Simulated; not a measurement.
The following input was run with an electronic-structure code.

```yaml
crystal:
  lattice:
    - [0.0, 2.3784573758, 2.3784573758]
    - [2.3784573758, 0.0, 2.3784573758]
    - [2.3784573758, 2.3784573758, 0.0]
  atoms:
    - { symbol: Pb, position: [0.0, 0.0, 0.0] }
    - { symbol: C, position: [0.75, 0.75, 0.75] }
basis:
  ecutwfc: 420
kpoints:
  mp_grid: { grid: [16, 16, 16] }
hamiltonian:
  xc: pbesol
scf:
  occupations: { method: gaussian, width: 0.1 }
output:
  forces: true
  stress: true
  eigenvalues: true
  populations: true
```

Run as
```bash
dft run input.yaml --threads 1 --pin off --max-ram 1331MiB --backend cpu --events-out ev --progress --plain --runs-dir out
```

The calculation used DFT PBEsol, scalar-relativistic, plane waves, PAW.

Part of what the program printed, abridged:

```
Pseudopotentials: kind: paw
Pseudopotential: Pb, paw, valence charge 14, recommended cutoff 420 eV (normal)
Pseudopotential: C, paw, valence charge 4, recommended cutoff 420 eV (normal)
Functional definition: PBEsol
Crystal: 2 atoms, lattice volume = 26.910 Å³
Basis set: ecut = 420 eV, 531 PW (Γ), exchange–correlation on 48×48×48 points (8 copies of the dense FFT grid, shifted against one another)
Bands: 13, of which v1, the nominal top of the filled ones, is band 9 counted from 1 (8 counted from 0)
Symmetry: 24 space group operations
Space group: F-43m (ITA 216), of the structure as read, at distance tolerance 3.0e-5 Å
k-points: 145 of 4096 (time reversal used)
Initial density: superposition of atomic densities (neutral atoms: chi_scale 0, normalization atom), corrected by the library's trained network
Initial wavefunctions: pseudopotential atomic-orbital guess
Functional: x = pbesol(κ = 0.804, μ = 0.12345679), c = pbesol(β = 0.046)
SCF iter   1: F=—  HF=-11997.291695 eV  |F-HF|=—  |Δ(HF+E_count)|=         —  Δρ=7.04e-3  dr2=1.25e-2  ethr=1.77e-3  ⟨swp⟩=6.0  Hψ=12557  notcnv=0
SCF iter   2: F=—  HF=-11997.286883 eV  |F-HF|=—  |Δ(HF+E_count)|=   4.81e-3  Δρ=2.27e-3  dr2=1.50e-3  ethr=6.95e-5  ⟨swp⟩=2.7  Hψ=4139  notcnv=0
SCF iter   3: F=—  HF=-11997.286381 eV  |F-HF|=—  |Δ(HF+E_count)|=   5.03e-4  Δρ=8.50e-4  dr2=9.03e-5  ethr=8.33e-6  ⟨swp⟩=3.1  Hψ=3321  notcnv=0
SCF iter   4: F=—  HF=-11997.286359 eV  |F-HF|=—  |Δ(HF+E_count)|=   2.12e-5  Δρ=1.70e-4  dr2=3.76e-6  ethr=5.02e-7  ⟨swp⟩=2.7  Hψ=3406  notcnv=0
SCF iter   5: F=—  HF=-11997.286359 eV  |F-HF|=—  |Δ(HF+E_count)|=   3.94e-9  Δρ=2.70e-5  dr2=1.44e-7  ethr=2.09e-8  ⟨swp⟩=3.0  Hψ=3831  notcnv=0
SCF iter   6: F=-11997.286359 eV  HF=-11997.286359 eV  |F-HF|=2.93e-9  |Δ(HF+E_count)|=   3.70e-8  Δρ=4.89e-6  dr2=4.03e-9  ethr=5.56e-10  ⟨swp⟩=8.4  Hψ=10494  notcnv=0
SCF 1 converged in 6 iterations: F = -11997.286359 eV  dr2 = 4.03e-9
SCF converged after 6 iterations
Free energy (F): -11997.286359 eV
Harris-Foulkes:  -11997.286359 eV  (|F-HF|=2.93e-9)
Internal energy: -11997.286302 eV  (E = F + TS)
E sigma→0 (E₀):  -11997.286331 eV
Entropy (-TS):   -0.000057 eV (-0.028 meV/atom)
Fermi energy:    16.355693 eV
--- Per-component energies (eV) ---
  E_band       = 59.860754
  E_kinetic    = 395.539689
  E_local      = -912.887085  (includes V_loc(G=0)·N_el)
  E_nonlocal   = 382.985354
  E_hartree    = 373.760140
  E_xc         = -268.772677
  E_vxc        = -195.337411  (∫ρ·V_xc dr)
  E_paw        = -10360.897365  (= ΣΔE_a)
  E_vpaw       = -357.958074  (= ΣTr[D̂ρ^β])
  E_aug_tail   = 0.000053  (compensation charges beyond the density's cutoff)
  E_ewald      = -1607.097629
  E_core_change = 0.083217  (= ΣΔE_core)
  E_smearing   = -0.000057  (= −TS)
--- Forces (eV/Å), atoms counted from 1 ---
  atom   1  Pb     0.00000000     0.00000000     0.00000000
  atom   2  C      0.00000000     0.00000000     0.00000000
--- Stress (GPa, compression-positive) ---
       63.103523       0.000000       0.000000
        0.000000      63.103523       0.000000
        0.000000       0.000000      63.103523
  P = ⅓ Tr σ = 63.1035 GPa (631.035 kbar)
--- Band table (eV; the first three rows and the last of 145) ---
  k-point 0: bands = ["-1.8064", "-1.8064", "-1.8064", "-1.1470", "-1.1470", "-1.0293", "16.2790", "16.2790", "16.2790", "16.3301", "22.7349", "22.7349", "22.7349"]
  k-point 1: bands = ["-1.8421", "-1.7941", "-1.7941", "-1.1484", "-1.1484", "-0.9182", "15.4410", "16.1910", "16.1910", "16.9319", "22.4329", "22.8360", "22.8360"]
  k-point 2: bands = ["-1.9225", "-1.7606", "-1.7606", "-1.1502", "-1.1502", "-0.6103", "14.2826", "15.9519", "15.9519", "17.3981", "21.9254", "23.0942", "23.0942"]
  k-point 144: bands = ["-2.2457", "-1.4819", "-1.4760", "-1.0976", "-1.0822", "6.1048", "6.3732", "10.3050", "11.1249", "20.6542", "21.5150", "23.7419", "24.3502"]
--- Löwdin populations: 2 sites ---
  site symbol q [e]
     0     Pb     12.9324
     1      C      4.9305
  spilling = 0.007620 (of n_electrons = 18.000000)
```

The run converged.

Spin–orbit coupling is left out, which can shift energies with elements as heavy as these.

Timing: the PBEsol single point behind this (2 atoms in its input) took 15 s (wall time) on one thread (processor not recorded). The program was a development build.
